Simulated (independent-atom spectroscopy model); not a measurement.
**V₁₁ReB₈: electron backscattering and penetration**

Material: V₁₁ReB₈, density 6.899 g/cm³ (from a DFT-relaxed cell). Monte Carlo simulation with 6000 electron tracks, free-atom Dirac elastic cross sections and the Joy-Luo stopping power; no straggling, secondaries or channelling.

Beam tilt 70° from the normal.

```csv
beam (keV),backscatter coefficient,mean exit energy / beam energy,depth holding 99 % of tracks (nm),median deposition depth (nm),radius holding 90 % of exits (nm)
5,0.57,0.78,120,27,79
30,0.58,0.82,2400,610,1400
50,0.59,0.82,5500,1400,3400
```

Run: 2.0 s of CPU time on 1 thread of Intel(R) Xeon(R) Processor @ 2.60GHz (shared host), peak memory 0.87 GiB.
